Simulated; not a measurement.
BP:
```
CELL_PARAMETERS angstrom
      6.21035     0.00000     0.00000
      0.00000     3.19268     0.00000
      0.00000     0.00000     5.32537
ATOMIC_POSITIONS crystal
  B  0.16200 0.25000 0.39839
  B  0.33800 0.75000 0.89839
  B  0.83800 0.75000 0.60161
  B  0.66200 0.25000 0.10161
  P  0.83857 0.25000 0.39307
  P  0.66143 0.75000 0.89307
  P  0.16143 0.75000 0.60693
  P  0.33857 0.25000 0.10693
```

Tensor components refer to the Cartesian frame of this cell.

Give the high-frequency dielectric tensor and the Born effective charge tensors of the independent atoms from DFPT, DFT-LDA with PAW potentials.


ε∞:
```
8.89  0.00  0.00
0.00  8.83  0.00
0.00  0.00  7.98
```
Z* of atom 1 (B), rows: field, columns: displacement, in e:
```
-0.40   0.00  -0.43
 0.00  -0.59   0.00
-0.18   0.00  -0.48
```
Z* of atom 5 (P), rows: field, columns: displacement, in e:
```
0.40  0.00  0.65
0.00  0.59  0.00
0.45  0.00  0.48
```


Space group Pnma. The start of the workflow was typed in or built on a structure type; neither database checked (COD, Materials Project) lists it. It is not the phase usual at ambient conditions (space group No. 216). Symmetry was held in the LDA relaxation; phonons on a q-mesh show no instability. The volume moved by 22 % from the start of the relaxation. The relaxed structure is a three-dimensional network of four-coordinate B and P atoms.

Potentials: the later of the program's two PAW sets.
